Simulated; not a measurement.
A starting guess for LiNbO3:

```xyz
10
Lattice="2.5740 1.4861 4.6210 -2.5740 1.4861 4.6210 0.0000 -2.9722 4.6210" Properties=species:S:1:pos:R:3 pbc="T T T"
Li     0.0000     0.0000     9.9730
Li     0.0000     0.0000     3.0415
Nb     0.0000     0.0000     0.0139
Nb     0.0000     0.0000     6.9454
O     -0.6383     1.4430     8.3756
O      1.5688    -0.1687     8.3756
O     -0.9305    -1.2743     8.3756
O     -1.6435     0.2118     6.0651
O      0.6383    -1.5292     6.0651
O      1.0052     1.3174     6.0651
```

### Question
What pressure and largest force component does LDA (plane waves, PAW) find here?

### Answer
-5.5 GPa and 0.18 eV/Å.

### Question
Cell and atoms are relaxed under the start's symmetry. What changes?

### Answer
The volume shrinks by 4.3 % and the energy changes by -8 meV/atom; space group R3c. Structure at the end of this first relaxation, on a 6×6×6 k-mesh:
```xyz
10
Lattice="2.5338 1.4629 4.5619 -2.5338 1.4629 4.5619 0.0000 -2.9257 4.5619" Properties=species:S:1:pos:R:3 pbc="T T T"
Li     0.0000     0.0000     9.8379
Li     0.0000     0.0000     2.9950
Nb     0.0000     0.0000     0.0340
Nb     0.0000     0.0000     6.8769
O     -0.6592     1.4089     8.2643
O      1.5497    -0.1336     8.2643
O     -0.8905    -1.2753     8.2643
O     -1.6432     0.1875     5.9833
O      0.6592    -1.5168     5.9833
O      0.9840     1.3293     5.9833
```

The LDA relaxation kept the symmetry of its start. No spin polarisation was allowed.

Potentials: the later of the program's two PAW sets.
